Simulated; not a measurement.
Ta₂F₂N:
```yaml
crystal:
  lattice:
    - [2.87016, 0.00000, 0.00000]
    - [-1.43508, 2.48563, 0.00000]
    - [0.00000, 0.00000, 38.00000]
  atoms:
    - { symbol: F, position: [0.33333, 0.66667, 0.42103] }
    - { symbol: Ta, position: [0.66667, 0.33333, 0.46134] }
    - { symbol: N, position: [0.00000, 0.00000, 0.50000] }
    - { symbol: Ta, position: [0.33333, 0.66667, 0.53866] }
    - { symbol: F, position: [0.66667, 0.33333, 0.57897] }
```
Free-standing layer in the xy plane with vacuum along z and no interaction between images.

In-plane strain on the PBE-relaxed layer, atoms relaxed; PBE in a plane-wave PAW code. Strained cells keep their symmetry and size, so buckling under compression is not allowed; words on stability below refer to the unstrained layer.

```
strain x / y (%)  ΔE (meV/atom)  tension xx (N/m)  tension yy (N/m)  thickness (Å)  work function (eV)
----------------  -------------  ----------------  ----------------  -------------  ------------------
-4 / -4                    61.0            -19.11            -19.11           6.14                5.22
-2 / -2                    14.2             -8.48             -8.48           6.07                5.07
-1 / 0                      0.9             -2.18             -1.63           6.02                4.91
0 / 0                       0.0              0.00              0.00           6.00                4.85
1 / 0                         …                 …                 …              …                   …
2 / 2                         …                 …                 …              …                   …
4 / 4                      37.4             10.09             10.09           5.80                4.53
```

### Question
What belongs in the gaps?

### Answer

- 1 / 0, ΔE (meV/atom): 0.8
- 1 / 0, tension xx (N/m): 1.63
- 1 / 0, tension yy (N/m): 1.28
- 1 / 0, thickness (Å): 5.97
- 1 / 0, work function (eV): 4.79
- 2 / 2, ΔE (meV/atom): 9.4
- 2 / 2, tension xx (N/m): 5.08
- 2 / 2, tension yy (N/m): 5.08
- 2 / 2, thickness (Å): 5.89
- 2 / 2, work function (eV): 4.64

Space group P-3m1 (M2XT2 MXene (fcc sites)-type). The layer was typed in or built on a layer type; whether it exists free-standing was not checked. The PBE relaxation kept the symmetry of its start; whether a distortion lowers the energy is not shown. The workflow began spin-polarised and lost its moments. Spin–orbit coupling is left out wherever it is not named.

Potentials: the later of the program's two PAW sets.
